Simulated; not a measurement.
**Structure relaxation, HfO$_{2}$**

The start is a generated cell, HfO2 placed in the brookite structure type. The structure is fully relaxed (lattice and positions, P = 0) with PBEsol (plane waves to 420 eV, PAW, scalar-relativistic). The first steps use a coarse 4×2×3 k-mesh.

The start:
```
CELL_PARAMETERS angstrom
      5.47051     0.00000     0.00000
      0.00000     9.76771     0.00000
      0.00000     0.00000     5.80164
ATOMIC_POSITIONS crystal
  Hf 0.13720 0.12890 0.90280
  Hf 0.63720 0.37110 0.09720
  Hf 0.36280 0.87110 0.40280
  Hf 0.86280 0.62890 0.59720
  Hf 0.86280 0.87110 0.09720
  Hf 0.36280 0.62890 0.90280
  Hf 0.63720 0.12890 0.59720
  Hf 0.13720 0.37110 0.40280
  O  0.81650 0.00950 0.85090
  O  0.31650 0.49050 0.14910
  O  0.68350 0.99050 0.35090
  O  0.18350 0.50950 0.64910
  O  0.18350 0.99050 0.14910
  O  0.68350 0.50950 0.85090
  O  0.31650 0.00950 0.64910
  O  0.81650 0.49050 0.35090
  O  0.46340 0.23140 0.88900
  O  0.96340 0.26860 0.11100
  O  0.03660 0.76860 0.38900
  O  0.53660 0.73140 0.61100
  O  0.53660 0.76860 0.11100
  O  0.03660 0.73140 0.88900
  O  0.96340 0.23140 0.61100
  O  0.46340 0.26860 0.38900
```

Q: How much energy is released per atom?

A: 13 meV/atom.

Q: How does the volume change?

A: +0.3 %, from 12.92 to 12.96 Å³/atom.

Q: What band gap does the relaxed structure have at this level?

A: 4.30 eV, direct at Γ (no spin-orbit coupling).

The space group stays Pbca (No. 61) (the run could not lower it), with 24 atoms in the primitive cell. Final values are on a 5×3×5 k-mesh of the relaxed cell. No spin polarisation in the result.

The run could not lose the symmetry of its start.

The first start was generated by placing the elements on the sites of a structure type. A measured structure of HfO2 has the same space group, Pbca (No. 61); the sites were not compared with it. Another known form has space group No. 14.
